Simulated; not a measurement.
In PBE in a plane-wave PAW code, Co2Li3Nb3O12 in the triclinic phase (P1; Pearson symbol aP20) relaxes to a = 5.064 Å, b = 5.450 Å, c = 8.903 Å, α = 73.6°, β = 89.7°, γ = 62.7°. Co on 1a has 6 nearest neighbours from 1.88 Å (octahedral). Its formation energy from the elements is -2.08 eV/atom, with no fitted shifts.

It is gapped at this level: 0.30 eV (indirect). The magnetic state found is ferromagnetic. The net moment is 0.20 μB per atom.

Bader charges are Co +1.42 to +1.48, Li +0.90, Nb +2.70 to +2.75, O -1.23 to -1.02 e.

The start of the workflow was typed in or built on a structure type; neither database checked (COD, Materials Project) lists it. Its standing as an ambient phase is unchecked. The cell was relaxed with PBE; whether a distortion lowers the energy is not shown. The final state is ferromagnetic, chosen from 2 collinear starts compared on coarse meshes (ties went to the first, and starts can fall back to one state), not a proven ground state. No Hubbard U is applied. The references are the lowest solids computed at this level, not always the standard phases (solids in place of the gases). Scalar-relativistic: spin–orbit coupling is off unless named, which matters more the heavier the elements.

Potentials: the later of the program's two PAW sets.
